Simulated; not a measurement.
PtS:
```yaml
crystal:
  lattice:
    - [3.53185, 0.00000, 0.00000]
    - [0.00000, 3.53185, 0.00000]
    - [0.00000, 0.00000, 6.11149]
  atoms:
    - { symbol: Pt, position: [0.00000, 0.50000, 0.00000] }
    - { symbol: Pt, position: [0.50000, 0.00000, 0.50000] }
    - { symbol: S, position: [0.00000, 0.00000, 0.25000] }
    - { symbol: S, position: [0.00000, 0.00000, 0.75000] }
```

Relaxed with PBE. Special points in fractions of this cell's reciprocal vectors: Γ (0.000, 0.000, 0.000); X (0.000, 0.500, 0.000); M (0.500, 0.500, 0.000); Z (0.000, 0.000, 0.500); R (0.000, 0.500, 0.500); A (0.500, 0.500, 0.500).

Task: List the band energies nearest the valence-band maximum at these points for the unnamed program at the PBE level (PAW).

Result: In eV from the valence-band maximum; about four levels below and three above (degenerate sets whole), none deeper than 8.9 eV; points with the same levels are listed once.

| k | below | above |
|---|---|---|
| Γ | -2.04 -2.04 -2.04 -1.73 -1.73 -1.31 | 3.40 3.40 3.54 |
| X | -1.98 -0.86 -0.40 -0.33 | 1.55 2.65 2.76 |
| M | -2.23 -2.23 -1.76 0.00 0.00 | 0.42 1.47 4.13 |
| Z | -1.89 -1.89 -0.32 -0.32 | 1.53 1.53 5.58 5.58 |
| R | -2.01 -1.76 -1.68 -0.49 | 2.03 3.43 3.96 |
| A | -1.01 -1.01 -0.20 -0.20 | 1.64 1.64 3.47 3.47 |

Space group P4_2/mmc. A made-up cell: these elements were put on the sites of a structure type; the Crystallography Open Database files this formula in space group No. 131, but the cells were not matched. Whether it is the stable phase at ambient conditions was not checked. The PBE relaxation kept the symmetry of its start; whether a distortion lowers the energy is not shown. The run is not spin-polarised. Spin–orbit coupling is left out wherever it is not named.

Potentials: the later of the program's two PAW sets.
